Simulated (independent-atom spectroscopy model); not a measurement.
X-ray reflectivity of In / Al₂O₃

Calculated: specular X-ray reflectivity by Parratt recursion with Névot-Croce roughness and Henke factors; no beam divergence or background; θ is the grazing angle of incidence, not 2θ. Photon energy 10000 eV; layers from the top.

| layer | density (g/cm³) | thickness (nm) | roughness of its top (nm) |
| --- | --- | --- | --- |
| In | 6.55 | 16.3 | 0.3 |
| Al₂O₃ | 3.95 | substrate | 0.57 |

| θ (°) | log₁₀ R |
| --- | --- |
| 0.1 | -0.02 |
| 0.15 | -0.04 |
| 0.2 | -0.06 |
| 0.25 | -0.16 |
| 0.3 | -0.55 |
| 0.35 | -1.53 |
| 0.4 | -1.50 |
| 0.45 | -1.70 |
| 0.5 | -2.29 |
| 0.55 | -2.41 |
| 0.6 | -2.30 |
| 0.65 | -2.54 |
| 0.7 | -3.01 |
| 0.75 | -3.01 |
| 0.8 | -2.90 |
| 0.85 | -3.08 |
| 0.9 | -3.48 |
| 0.95 | -3.52 |
| 1 | -3.39 |
| 1.05 | -3.50 |
| 1.1 | -3.82 |
| 1.15 | -3.95 |
| 1.2 | -3.82 |
| 1.25 | -3.86 |
| 1.3 | -4.11 |
| 1.35 | -4.30 |
| 1.4 | -4.21 |
| 1.45 | -4.20 |
| 1.5 | -4.38 |
| 1.55 | -4.59 |
| 1.6 | -4.57 |
| 1.65 | -4.54 |
| 1.7 | -4.65 |
| 1.75 | -4.84 |
| 1.8 | -4.89 |
| 1.85 | -4.86 |
| 1.9 | -4.92 |
| 1.95 | -5.08 |
| 2 | -5.17 |
| 2.05 | -5.17 |
| 2.1 | -5.20 |
| 2.15 | -5.32 |
| 2.2 | -5.43 |
| 2.25 | -5.46 |
| 2.3 | -5.48 |
| 2.35 | -5.57 |
| 2.4 | -5.68 |
| 2.45 | -5.73 |
| 2.5 | -5.76 |
| 2.55 | -5.83 |

The reflectivity stays below one half from 0.3° on. Away from its ends the grid shows 8 minima deeper than 0.02 in log₁₀ R, and log₁₀ R is -5.8 at 2.55°.
